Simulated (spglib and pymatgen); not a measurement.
## Na$_{2}$CO$_{3}$: one structure

Space group P6₃/mmc (No. 194); a = b = 5.2106 Å, c = 6.0727 Å, α = β = 90.00°, γ = 120.00°

| atom | site | symmetry | x | y | z |
|---|---|---|---|---|---|
| Na | 2c | -6m2 | 0.3333 | 0.6667 | 0.2500 |
| Na | 2a | -3m. | 0.0000 | 0.0000 | 0.0000 |
| C | 2d | -6m2 | 0.6667 | 0.3333 | 0.2500 |
| O | 6h | mm2 | 0.3807 | 0.1904 | 0.2500 |

### Question
Which lines does a powder of this crystal give with Cu Kα radiation (λ = 1.54184 Å)?

### Answer
Simulated powder pattern, Cu Kα, λ = 1.54184 Å (kinematic, ideal powder, no thermal factors, no anomalous dispersion; the 30 strongest lines at most, above 1 %, up to 2θ = 90°):

```tsv
2θ (°)	I/Imax (%)	hkl
19.67	4.6	(1 0 -1 0)
24.58	16	(1 0 -1 1)
29.42	64	(0002)
34.42	67	(1 1 -2 0)
35.64	100	(1 0 -1 2)
39.96	4.6	(2 0 -2 0)
42.75	83	(2 0 -2 1)
50.39	76	(2 0 -2 2)
53.74	13	(2 1 -3 0)
56.00	2.8	(2 1 -3 1)
61.03	17	(0004)
61.55	22	(2 0 -2 3)
61.66	8.2	(3 0 -3 0)
62.45	8.6	(2 1 -3 2)
63.74	4.5	(3 0 -3 1)
71.99	12	(1 1 -2 4)
72.46	1.2	(2 1 -3 3)
72.57	21	(2 2 -4 0)
79.37	1.9	(3 0 -3 3)
80.18	5.9	(2 2 -4 2)
83.56	14	(3 1 -4 2)
85.66	4.4	(2 1 -3 4)
88.06	4.2	(4 0 -4 1)
```

Coordinates from mp-20495 of the Materials Project (computed, not measured). (spglib and pymatgen; tolerance 0.01 Å.)
